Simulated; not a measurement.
A metal film that reacts with Si consumes substrate; on a shallow junction the depth consumed per thickness of contact matters as much as the driving force.

NiSi serves as the reference. 8 nm of metal is deposited and fully reacted. All products have no gap at this level.

Computed with a plane-wave PAW program. volume per atom: r²SCAN, relaxed cell; metal volume, Si volume: r²SCAN, the element in its room-temperature structure; ΔH_f: r²SCAN, 0 K, against the elements in the same set-up, no fitted corrections.

Runs started from generated or typed cells of the structure named: FeSi; Co2Si; NiSi. Not checked to be the ambient phase: HfSi (Pnma, oP8); Fe3Si (Fm-3m, cF16). No claim is made that these are known or stable phases: Fe2Si (P-3m1, hP6). FeSi2 (P4/mmm, tP3) is the metallic high-temperature α phase (linzhiite); the room-temperature β phase is a semiconductor and is not in the table. Magnetic states: Fe2Si (P-3m1, hP6) ferrimagnetic, as set for this run; FeSi ferromagnetic, the lowest of the collinear orders tried; Fe3Si (Fm-3m, cF16) ferromagnetic, as set for this run; Co2Si ferromagnetic, the lowest of the collinear orders tried; FeSi2 (P4/mmm, tP3) ferromagnetic, as set for this run. Magnetic at some levels of our runs and not at others: FeSi2 (P4/mmm, tP3). Functionals of the SCAN family are commonly reported to give itinerant 3d magnets too large moments and volumes. Real FeSi is a narrow-gap semiconductor without magnetic order, and bulk Co2Si is not ferromagnetic: the magnetic metals found here are a failure of the level. Run without spin polarisation: Ni3Si, NiSi. Spin–orbit coupling is left out unless named. No other phase of the formula is at hand at the same level beside FeSi2 (P4/mmm, tP3), HfSi (Pnma, oP8). ΔH_f counts from the lowest computed solid of each element: Co (double hcp, P6_3/mmc, ferromagnetic; it came out below the usual hcp cell, which gives the metal volume), Fe (Im-3m, ferromagnetic), Hf (P6_3/mmc), Ni (Fm-3m, ferromagnetic), Si (Fd-3m).

Definitions used: Si consumed = metal thickness × y × V(Si)/V(metal); product = metal thickness × (1 + y) × V/V(metal); ratio = consumed/product; volume change = product/(metal + consumed) − 1.

```
crystal                 Si atoms per metal atom  V (Å³/atom)  V of the metal (Å³/atom)  V of Si (Å³/atom)  ΔH_f (eV/atom)  Si consumed (nm)  product thickness (nm)  consumed per nm of product  volume change (%)
----------------------  -----------------------  -----------  ------------------------  -----------------  --------------  ----------------  ----------------------  --------------------------  -----------------
Fe2Si (P-3m1, hP6)                        0.500        10.60                     11.78              20.17          −0.194              6.85                   10.80                        0.63                −27
FeSi (P2₁3)                               1.000        10.87                     11.78              20.17          −0.275             13.70                   14.76                        0.93                −32
HfSi (Pnma, oP8)                          1.000        16.92                     22.35              20.17          −0.857                 ?                       ?                           ?                  ?
Fe3Si (Fm-3m, cF16)                       0.333        11.09                     11.78              20.17          −0.201                 ?                       ?                           ?                  ?
Ni3Si (Cu3Au type)                        0.333        10.39                     10.52              20.17          −0.437              5.11                   10.53                        0.49                −20
Co2Si (Pnma)                              0.500        10.44                     10.61              20.17          −0.328              7.60                   11.81                        0.64                −24
FeSi2 (P4/mmm, tP3)                       2.000        12.25                     11.78              20.17          −0.213             27.40                   24.96                        1.10                −29
NiSi (Pnma), reference                    1.000        11.90                     10.52              20.17          −0.477             15.34                   18.10                        0.85                −22
```

Problem. Fill in the missing entries.

Solution. 
- HfSi (Pnma, oP8): Si consumed: 8 × 1.000 × 20.17/22.35 = 7.22 nm; product thickness: 8 × (1 + 1.000) × 16.92/22.35 = 12.11 nm; Si consumed per nm of product: 7.22/12.11 = 0.60; volume change: 100 × (12.11/(8 + 7.22) − 1) = −20 %.
- Fe3Si (Fm-3m, cF16): Si consumed: 8 × 0.333 × 20.17/11.78 = 4.56 nm; product thickness: 8 × (1 + 0.333) × 11.09/11.78 = 10.04 nm; Si consumed per nm of product: 4.56/10.04 = 0.45; volume change: 100 × (10.04/(8 + 4.56) − 1) = −20 %.

Ranking by Si consumed per nm of product, lowest first: Fe3Si (Fm-3m, cF16) (0.45 ± 0.014), Ni3Si (0.49 ± 0.015), HfSi (Pnma, oP8) (0.60 ± 0.019), Fe2Si (P-3m1, hP6) (0.63 ± 0.020) ≈ Co2Si (0.64 ± 0.020), NiSi (0.85 ± 0.027), FeSi (0.93 ± 0.029), FeSi2 (P4/mmm, tP3) (1.10 ± 0.035). The ± follows from allowances picked for this note (volume per atom 1 %, metal volume 1 %, 3 % for the model), carried to first order and added in quadrature; ≈ joins neighbours closer than their two ± added in quadrature. On this figure 5 of 7 candidates do clearly better than the reference.

Which phase forms first is kinetic; barrier heights, resistivities and agglomeration are not treated. Phases over 50 meV/atom above the lowest one at hand were not drawn (by r²SCAN where it compared them, else by the largest value; a layered or molecular lowest phase counts only with a dispersion term); other phases could lie lower still. The rows are a sample and no shortlist: familiar crystals first, some related and some not, whatever their agreement with measurement; tables with many equal figures were not kept. Limits of the draw: ΔH_f under −0.03 eV/atom; for ΔH_f, runs without a dispersion term, no Mn, and elements whose lowest cell is their usual one (save Co, see above). As a rule kept out of such tables: 4f compounds, cells found unstable in the tests at hand, cells close to a higher symmetry, and runs set to a pressure or over 12 % in volume from the crystal's fullest run.
